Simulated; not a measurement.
VO₂ (rutile)

```xyz
6
Lattice="4.5364 0.0000 0.0000 0.0000 4.5364 0.0000 0.0000 0.0000 2.8019" Properties=species:S:1:pos:R:3 pbc="T T T"
V      2.2682     2.2682     0.0000
V      0.0000     0.0000     1.4009
O      3.1803     3.1803     1.4009
O      1.3560     1.3560     1.4009
O      3.6242     0.9121     0.0000
O      0.9121     3.6242     0.0000
```

This relaxed cell (volume V₀) is scaled evenly in all directions, its shape held. The atoms relax within the cell's symmetry.

All values below come from PBEsol (plane waves to 420 eV, PAW, scalar-relativistic). k mesh 8×8×13 (Γ-centred), Fermi-Dirac smearing 0.05 eV. E stands for the smeared free energy. Compression counts positive. With the shape held, the modulus is that of even scaling; a crystal free to change shape is softer. Relaxed VO2 ends ferromagnetic. The relaxation of VO2 began in P2_1/c and ended in this group. This is a high-temperature form of VO2. VO2 is run spin-polarised and with no Hubbard U. VO2 was relaxed with its symmetry unable to fall. Other magnetic orders were not checked, so this need not be the ground state. ΔE is measured from the relaxed starting cell. The last digit holds for this mesh only.

```csv
V (Å³/atom),ΔE (meV/atom)
8.649,90.4
8.809,60.7
8.969,37.6
9.129,20.5
9.290,8.8
9.450,2.1
9.610,0.0
9.770,2.0
9.930,withheld
10.090,16.9
10.251,29.1
10.411,44.1
10.571,61.5
```

Fit a third-order Birch-Murnaghan form (E₀, V₀, B₀, B₀′ free) to the given rows and predict ΔE at V = 9.930.

Least squares on the 12 given rows: ΔE = E₀ + (9V₀B₀/16)·y²·[2 + (B₀′ − 4)y], y = (V₀/V)^(2/3) − 1, with V₀ = 9.610 Å³/atom, B₀ = 246.2 GPa (160.2 GPa = 1 eV/Å³; the term in eV is multiplied by 1000), B₀′ = 4.75, E₀ = 0.05 meV/atom; root-mean-square residual 0.05 meV/atom. At 9.930 the fit gives 7.7 meV/atom; the calculation gives 7.7 meV/atom, the same to the digits shown. For the pressure the fit gives -7.5 GPa against the computed -7.5 GPa.

(Under strain, the slope of the energy per volume gives the stress and its curvature an elastic modulus.)
